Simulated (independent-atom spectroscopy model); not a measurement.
**ZnO: photoelectron survey**

Material: ZnO, density 5.61 g/cm³ (nominal value). Simulated without chemical shifts from Dirac-Slater cross sections, dipole angular factors and TPP-2M paths; analyser transmission is flat. The TPP-2M gap parameter is 3.4 eV. Listed are full shells bound by more than 14 eV, with kinetic energy above 150 eV and area above 1 % of the strongest (a doublet is listed only if both partners pass the cuts on binding and kinetic energy, and then whole if its stronger partner passes 1 %); Auger lines and the 2s levels of N, O and F are left out, and shallow levels are bands in real solids.

Conditions: photon energy 1486.7 eV, 60° between source and analyser.

| binding energy (eV) | assignment | relative intensity |
| --- | --- | --- |
| 88.6 | Zn 3p3/2 | 22.2 |
| 91.4 | Zn 3p1/2 | 11.5 |
| 139.8 | Zn 3s | 12.4 |
| 532.0 | O 1s | 26.6 |
| 1021.8 | Zn 2p3/2 | 100.0 |
| 1044.9 | Zn 2p1/2 | 49.8 |
| 1196.2 | Zn 2s | 24.0 |
